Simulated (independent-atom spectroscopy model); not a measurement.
# Angle-resolved photoemission from 0.43 nm Ir on Si

Simulated: angle-resolved photoelectron peak ratio of a uniform film on a substrate, with effective attenuation lengths from TPP-2M inelastic mean free paths (nominal band gaps) corrected for elastic scattering by the single-scattering albedo, Dirac-Hartree-Slater cross sections, magic-angle geometry in the dipole approximation. Angles are from the surface normal. Film Ir (20.28 g/cm³) on Si (2.33 g/cm³), photon energy 1253.6 eV, peaks Ir 4d5/2 (film) and Si 2s (substrate).

Attenuation lengths: 0.909 nm for the film peak in the film, 1.01 nm for the substrate peak in the film and 2.33 nm in the substrate.

The ratio is R = R∞·[1 − exp(−d/(L_f cos θ))]/exp(−d/(L_s cos θ)), with L_f and L_s the first two lengths and R∞ = 5.138 the ratio of the bulk signals, which holds the third.

```
emission angle (°)  film/substrate ratio
                 0                  2.96
                10                  3.02
                20                  3.20
                30                  3.54
                40                  4.13
                45                  4.58
                50                  5.19
                55                  6.06
```
